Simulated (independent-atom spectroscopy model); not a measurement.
Neutron scattering length density of HoSb

Material: HoSb, density 8.267 g/cm³ (from a cell in the Crystallography Open Database). Calculated from tabulated bound coherent scattering lengths (real part) and cross sections, with absorption scaled as 1/v; nuclear scattering only. The tabulated length and coherent cross section of Ho come from different measurements.

Input settings:

```yaml
task: "neutron"
elements: ["Ho", "Sb"]
counts: [1, 1]
density: 8.267   # g/cm^3
wavelength: 1.798   # A
hydrogen: "none present"
```

Wavelength 1.798 Å.

```
Scattering length density                                : 2.43 × 10⁻⁶ Å⁻²
Critical q                                               : 0.0111 Å⁻¹
Absorption coefficient                                   : 1.21 cm⁻¹
Incoherent coefficient                                   : 0.00625 cm⁻¹
N × coherent cross section (no crystal structure)        : 0.208 cm⁻¹
1/e length, absorption and incoherent                    : 8.23 mm
X-ray scattering length density at Cu Kα (rₑNΣf₁, Henke) : 50.0 × 10⁻⁶ Å⁻²
```
